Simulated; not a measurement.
TaC (rock salt)

```
CELL_PARAMETERS angstrom
      0.00000     4.47589     4.47589
      2.23794     0.00000     2.23794
      2.23794     2.23794     0.00000
ATOMIC_POSITIONS crystal
  C  0.00000 0.00000 0.00000
  C  0.50000 0.00000 0.00000
  Ta 0.25000 0.50000 0.50000
  Ta 0.75000 0.50000 0.50000
```

The atoms are displaced by Q × the pattern below (from a DFPT mode at L = (0.5, 0.0, 0.0), largest move 1; Q in Å), at fixed cell. It is one choice among 2 degenerate patterns. (q is in reciprocal vectors of the primitive cell; the cell shown is doubled to hold the pattern.)

```csv
atom,x,y,z
Ta3,-0.285,0.520,-0.805
Ta4,0.285,-0.520,0.805
```

Atoms not listed stay in place.

Computed with PBE (plane waves to 420 eV, PAW, scalar-relativistic). k mesh 9×18×18 (Γ-centred), Fermi-Dirac smearing 0.05 eV. Energies are smeared free energies. With partly filled bands, energies and forces of such displacements shift with the k mesh and the smearing. Spin-orbit coupling is left out, though Ta is heavy. TaC is run without spin polarisation. TaC was relaxed with its symmetry unable to fall. The PAW data are the program's earlier set. The zero of ΔE is the undisplaced structure.

```csv
Q (Å),ΔE (meV/cell),−dE/dQ from forces (eV/Å)
-0.280,659,6.033
-0.233,413,4.540
-0.187,234,(withheld)
-0.140,(withheld),1.998
-0.093,(withheld),(withheld)
-0.047,10,0.430
0.000,0,0.000
0.047,10,-0.430
0.093,(withheld),(withheld)
0.140,(withheld),-1.998
0.187,234,(withheld)
0.233,413,-4.540
0.280,659,-6.033
```

Question: Some entries are withheld; supply them.

Answer: 
- -0.187, −dE/dQ from forces (eV/Å): 3.162
- -0.140, ΔE (meV/cell): 114
- -0.093, ΔE (meV/cell): 43
- -0.093, −dE/dQ from forces (eV/Å): 1.073
- 0.093, ΔE (meV/cell): 43
- 0.093, −dE/dQ from forces (eV/Å): -1.073
- 0.140, ΔE (meV/cell): 114
- 0.187, −dE/dQ from forces (eV/Å): -3.162

(For displaced atoms, the force is minus the slope of the energy, and its curvature is a force constant, which sets phonon frequencies.)
